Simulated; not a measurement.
**Fe$_{3}$As, settings compared**

The input file (plane waves):

```yaml
crystal:
  lattice:
    - [0.0, 2.93403814, 2.93403814]
    - [2.93403814, 0.0, 2.93403814]
    - [2.93403814, 2.93403814, 0.0]
  atoms:
    - { symbol: As, position: [0.0, 0.0, 0.0] }
    - { symbol: Fe, position: [0.5, 0.5, 0.5] }
    - { symbol: Fe, position: [0.25, 0.25, 0.25] }
    - { symbol: Fe, position: [0.75, 0.75, 0.75] }
  symmetry: { tolerance: 0.0003 }
kpoints:
  mp_grid: { grid: [5, 5, 5], shift: [0, 0, 0] }
magnetization:
  spin_polarized: false
scf:
  occupations: { method: fermi_dirac }
hamiltonian:
  pseudopotentials: { kind: paw }
  xc: r2scan
basis:
  ecutwfc: 500
output:
  forces: true
  stress: true
  eigenvalues: true
relax:
  max_steps: 40
  cell: {}
```

Launch command:

```bash
dft run input.yaml --threads 1 --pin off --max-ram 2560MiB --backend cpu --events-out ev --progress --plain --runs-dir out
```

Origin of the cell: a known structure type with other elements, at an estimated volume, so it need not be a known compound.

The smearing width isn't typed, so it takes its default of 0.1 eV.

Output of this run (shortened):

```
SCF iter   1: F=—  HF=-18318.716024 eV  Δρ=3.09e-2  dr2=3.47e-1  dr2_τ=1.11e-1
SCF iter   2: F=—  HF=-18319.349681 eV  Δρ=2.01e-1  dr2=2.19e1  dr2_τ=2.73e-1  recentre
SCF iter   3: F=—  HF=-18318.911280 eV  Δρ=3.14e-2  dr2=3.50e-1  dr2_τ=8.89e-3
SCF iter   4: F=—  HF=-18318.906963 eV  Δρ=1.86e-2  dr2=4.62e-2  dr2_τ=4.15e-3
SCF iter   5: F=—  HF=-18318.913483 eV  Δρ=1.52e-2  dr2=2.30e-2  dr2_τ=3.97e-3
[… 6 lines left out …]
SCF iter  12: F=—  HF=-18318.928951 eV  Δρ=1.08e-4  dr2=4.88e-6  dr2_τ=8.33e-8
SCF iter  13: F=—  HF=-18318.928951 eV  Δρ=2.56e-5  dr2=3.63e-7  dr2_τ=3.60e-9
SCF iter  14: F=—  HF=-18318.928951 eV  Δρ=2.00e-5  dr2=2.19e-7  dr2_τ=2.51e-9
SCF iter  15: F=—  HF=-18318.928951 eV  Δρ=2.27e-5  dr2=2.71e-7  dr2_τ=3.32e-9
SCF iter  16: F=-18318.928951 eV  HF=-18318.928951 eV  Δρ=9.25e-6  dr2=4.44e-8  dr2_τ=6.84e-10
relax step   1: F+E_penalty+E_count = -18318.928951 eV  Δ(F+E_penalty+E_count) = +0.000e0 eV  max|allowed force component| = 2.082e-17 eV/Å  Δτ_max = 0.0000 Å  P = -26.056 GPa  Ω = 50.516 Å³ […]
relax step   2: F+E_penalty+E_count = -18319.571616 eV  Δ(F+E_penalty+E_count) = -6.427e-1 eV  max|allowed force component| = 1.318e-16 eV/Å  Δτ_max = 0.0000 Å  P = -5.743 GPa  Ω = 44.585 Å³ […]
relax step   3: F+E_penalty+E_count = -18319.589951 eV  Δ(F+E_penalty+E_count) = -1.833e-2 eV  max|allowed force component| = 1.827e-16 eV/Å  Δτ_max = 0.0000 Å  P = +2.182 GPa  Ω = 43.154 Å³ […]
relax step   4: F+E_penalty+E_count = -18319.592073 eV  Δ(F+E_penalty+E_count) = -2.122e-3 eV  max|allowed force component| = 1.064e-16 eV/Å  Δτ_max = 0.0000 Å  P = -0.098 GPa  Ω = 43.538 Å³ […]
relax step   5: F+E_penalty+E_count = -18319.592094 eV  Δ(F+E_penalty+E_count) = -2.081e-5 eV  max|allowed force component| = 1.064e-16 eV/Å  Δτ_max = 0.0000 Å  P = -0.002 GPa  Ω = 43.522 Å³ […]
relax step   6: F+E_penalty+E_count = -18319.588500 eV  Δ(F+E_penalty+E_count) = +3.594e-3 eV  max|allowed force component| = 1.203e-16 eV/Å  Δτ_max = 0.0000 Å  P = -0.100 GPa  Ω = 43.522 Å³  stress off target by 9.95e-2 GPa […]
relax step   7: F+E_penalty+E_count = -18319.588520 eV  Δ(F+E_penalty+E_count) = -2.022e-5 eV  max|allowed force component| = 1.480e-16 eV/Å  Δτ_max = 0.0000 Å  P = +0.001 GPa  Ω = 43.504 Å³ […]
relax step   8: F+E_penalty+E_count = -18319.588520 eV  Δ(F+E_penalty+E_count) = -6.366e-10 eV  max|allowed force component| = 1.388e-16 eV/Å  Δτ_max = 0.0000 Å  P = +0.001 GPa  Ω = 43.504 Å³  stress off target by 9.22e-4 GPa […]
SCF 8 converged in 6 iterations: F = -18319.588520 eV  dr2 = 1.47e-11
basis re-selected at this cell: Δ(F+E_penalty+E_count) = -6.366e-10 eV, ΔP = -0.000 GPa vs the last step (what re-selecting the basis moved, of the pressure what is left beyond the Pulay corr […]
SCF converged after 6 iterations
Free energy (F): -18319.588520 eV
Harris-Foulkes:  -18319.588520 eV  (|F-HF|=7.28e-12)
Internal energy: -18319.286936 eV  (E = F + TS)
E sigma→0 (E₀):  -18319.437728 eV
Entropy (-TS):   -0.301584 eV (-75.396 meV/atom)
Fermi energy:    21.168874 eV
--- Per-component energies (eV) ---
  E_band       = -686.509247
  E_kinetic    = 1176.786615
  E_local      = -6978.940732  (includes V_loc(G=0)·N_el)
  E_nonlocal   = -6.089415
  E_hartree    = 3211.767653
  E_xc         = -418.544093
  E_vxc        = -596.341517  (∫ρ·V_xc dr)
  E_paw        = -5984.746960  (= ΣΔE_a)
  E_vpaw       = -746.889367  (= ΣTr[D̂ρ^β])
  E_aug_tail   = 0.000797  (compensation charges beyond the density's cutoff)
  E_vtau       = 41.428729  (kinetic-family band-sum trace: ∫τ·v_τ [+ j·A + Jᵃ·Aᵃ] dr)
  E_ewald      = -9317.194968
  E_core_change = -2.325833  (= ΣΔE_core)
  E_smearing   = -0.301584  (= −TS)
  Σ components = -18319.588520   (vs F -18319.588520, Δ=0.00e0)
--- Forces (eV/Å), atoms counted from 1 ---
  atom   1  As     0.000000    -0.000000     0.000000
  atom   2  Fe     0.000000     0.000000     0.000000
  atom   3  Fe     0.000000     0.000000     0.000000
  atom   4  Fe    -0.000000    -0.000000    -0.000000
  max |Σ_I F_I| component: 7.40e-17 eV/Å
--- Stress (GPa, compression-positive) ---
        0.000922      -0.000000       0.000000
       -0.000000       0.000922       0.000000
        0.000000       0.000000       0.000922
  P = ⅓ Tr σ = 0.0009 GPa (0.009 kbar)
--- Relaxed structure (6 steps of the walk, 6 accepted, 2 SCFs on fresh bases) ---
  F+E_penalty+E_count = -18319.588520 eV   max|allowed force component| = 1.388e-16 eV/Å   (the final SCF, on the basis selected at the relaxed cell)
  cell:  # Å, volume = 43.5043 Å³
    - [0.0, 2.791476, 2.791476]
    - [2.791476, 0.0, 2.791476]
    - [2.791476, 2.791476, 0.0]
  atoms:
    - { symbol: As, position: [0.0, 0.0, 0.0] }
    - { symbol: Fe, position: [0.5, 0.5, 0.5] }
    - { symbol: Fe, position: [0.25, 0.25, 0.25] }
    - { symbol: Fe, position: [0.75, 0.75, 0.75] }
```

The same input was run again with these changes:

1. `hamiltonian.pseudopotentials` { kind: paw } → { kind: nc, accuracy: standard }; `relax.f_tol` default → 0.1; `relax.max_displacement` default → 0.1; `basis.ecutrho_ratio` default → 12
2. `basis.ecutrho_ratio` default → 9
3. `scf.occupations.method` fermi_dirac → tetrahedron; `basis.ecutrho_ratio` default → 12; `scf.mixing.preconditioner` default → kerker_dos
4. `magnetization` { spin_polarized: false } → default; `crystal.atoms[0].spin` default → 2.0; `scf.max_iter` default → 100; typed moments: As1 2

| run | end | SCF iterations | volume (Å³/atom) | max force component (eV/Å) | gap on mesh (eV) | moment (μB) | ΔE(σ→0) (meV/atom) |
| --- | --- | --- | --- | --- | --- | --- | --- |
| base | converged | 75 | 10.88 | 0.000 | – | – | 0 |
| 1 | converged | 333 | 11.08 | 0.000 | – | – | – |
| 2 | converged | 75 | 10.88 | 0.000 | – | – | 0.01 |
| 3 | converged | 109 | 10.86 | 0.000 | – | – | 6.37 |
| 4 | input refused | 0 | – | – | – | – | – |

Energies are compared only where functional, datasets, charge and starting cell are the same.

Caveats of the base run: no spin polarisation, so a magnetic state may lie lower; the k mesh is coarse if the cell is a metal; the relaxation held the start's symmetry, so the end may be a saddle point.

Run 1: the cutoff lies below the datasets' advice; the norm-conserving files were made for PBE, not for this functional.
Run 3: forces and stress under tetrahedra may miss the slope of the energy.

Time of the base run: 30 s on 1 thread of Intel(R) Xeon(R) Platinum 8259CL CPU @ 2.50GHz (Skylake/Cascade Lake), with other jobs on the host, peak memory 0.55 GiB, from the program's own first density.
